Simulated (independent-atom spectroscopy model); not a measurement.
X-ray reflectivity of Ni / Cr / Si

Simulated: specular X-ray reflectivity by Parratt recursion with Névot-Croce roughness and Henke factors; no beam divergence or background; θ is the grazing angle of incidence, not 2θ. Photon energy 10000 eV; layers from the top.

| layer | density (g/cm³) | thickness (nm) | roughness of its top (nm) |
| --- | --- | --- | --- |
| Ni | 8.37 | 13.2 | 0.41 |
| Cr | 6.77 | 1.63 | 0.54 |
| Si | 2.33 | substrate | 0.16 |

(θ (°), log₁₀ R): (0.100, -0.03), (0.150, -0.05), (0.200, -0.07), (0.250, -0.12), (0.300, -0.21), (0.350, -0.53), (0.400, -1.53), (0.450, -1.41), (0.500, -1.46), (0.550, -2.02), (0.600, -2.61), (0.650, -2.21), (0.700, -2.23), (0.750, -2.66), (0.800, -3.24), (0.850, -2.90), (0.900, -2.80), (0.950, -3.07), (1.000, -3.69), (1.050, -3.54), (1.100, -3.26), (1.150, -3.37), (1.200, -3.90), (1.250, -4.35), (1.300, -3.76), (1.350, -3.64), (1.400, -3.91), (1.450, -4.87), (1.500, -4.54), (1.550, -4.02), (1.600, -4.02), (1.650, -4.44), (1.700, -6.58), (1.750, -4.68), (1.800, -4.31), (1.850, -4.40), (1.900, -4.97), (1.950, -6.21), (2.000, -4.86), (2.050, -4.62)

The reflectivity stays below one half from 0.35° on. Away from its ends the grid shows 8 minima deeper than 0.02 in log₁₀ R, and log₁₀ R is -4.6 at 2.05°.
